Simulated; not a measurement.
Relaxed ZrN (rock salt):

```
CELL_PARAMETERS angstrom
      0.00000     4.59522     4.59522
      2.29761     2.29761     4.59522
      2.29761     2.29761     0.00000
ATOMIC_POSITIONS crystal
  N  0.00000 0.00000 0.00000
  N  0.50000 0.00000 0.00000
  Zr 0.00000 0.50000 0.50000
  Zr 0.50000 0.50000 0.50000
```

A phonon eigenvector at X = (0.5, 0.5, 0.0) is frozen into this cell: atom i moves by Q times the vector below, so Q is the largest atomic displacement, in Å. The cell is held. (q is in reciprocal vectors of the primitive cell; the cell shown is doubled to hold the pattern.)

| atom | x | y | z |
|---|---|---|---|
| N1 | 0.000 | 0.000 | 1.000 |
| N2 | 0.000 | 0.000 | -1.000 |
| Zr3 | 0.000 | 0.000 | -0.059 |
| Zr4 | 0.000 | 0.000 | 0.059 |

Level of theory: PBE (plane waves to 420 eV, PAW, scalar-relativistic). k mesh 17×17×17 (Γ-centred), Fermi-Dirac smearing 0.05 eV. The energy includes the smearing's −TS. Compression counts positive. With partly filled bands, energies and forces of such displacements shift with the k mesh and the smearing. The PAW data are the program's earlier set. ZrN is run without spin polarisation. ZrN was relaxed with its symmetry unable to fall. The zero of ΔE is the undisplaced structure.

| Q (Å) | ΔE (meV/cell) | P (GPa) | −dE/dQ from forces (eV/Å) |
|---|---|---|---|
| -0.180 | ___ | 3.8 | 3.948 |
| -0.150 | ___ | 2.6 | 3.273 |
| -0.120 | 154 | 1.7 | 2.596 |
| -0.090 | ___ | 0.9 | 1.928 |
| -0.060 | 38 | 0.4 | 1.278 |
| -0.030 | 10 | 0.1 | 0.636 |
| 0.000 | 0 | 0.0 | 0.000 |
| 0.030 | 10 | 0.1 | -0.636 |
| 0.060 | 38 | 0.4 | -1.278 |
| 0.090 | ___ | 0.9 | -1.928 |
| 0.120 | 154 | 1.7 | -2.596 |
| 0.150 | ___ | 2.6 | -3.273 |
| 0.180 | ___ | 3.8 | -3.948 |

Question: What belongs in the gaps?

Answer: 
- -0.180, ΔE (meV/cell): 350
- -0.150, ΔE (meV/cell): 242
- -0.090, ΔE (meV/cell): 86
- 0.090, ΔE (meV/cell): 86
- 0.150, ΔE (meV/cell): 242
- 0.180, ΔE (meV/cell): 350

(For displaced atoms, the force is minus the slope of the energy, and its curvature is a force constant, which sets phonon frequencies.)
